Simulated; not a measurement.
SrFeO3 (cubic perovskite, space group No. 221) at seven volumes, PBE in a plane-wave PAW code, scaled uniformly. One row is withheld.

```tsv
V (Å³/atom)	P (GPa)
10.326	18.17
10.666	10.85
11.007	4.83
11.347	-0.01
11.687	-4.16
12.028	?
12.368	-11.02
```

Fit the shown pressures and predict the withheld one.

P = (3/2)B₀(x^(7/2) − x^(5/2))[1 + (3/4)(B′ − 4)(x − 1)] with x = (V₀/V)^(2/3). Least squares on the six rows gives V₀ = 11.341 Å³/atom, B₀ = 155 GPa, B′ = 4.70. At V = 12.028, x = 0.9616 and P = -7.94 GPa. The run itself gave -7.94 GPa.

Space group Pm-3m (cubic perovskite). The first step of the workflow began from a Materials Project structure, measured or hypothetical; the Crystallography Open Database copy checked does not list it. Whether it is the stable phase at ambient conditions was not checked. The cell was relaxed with PBE under the symmetry of its start; its stability against distortions is not shown here. The final state is ferromagnetic, chosen from 4 collinear starts compared on coarse meshes (ties went to the first, and starts can fall back to one state), not a proven ground state. No Hubbard U is applied.

Potentials: the later of the program's two PAW sets.
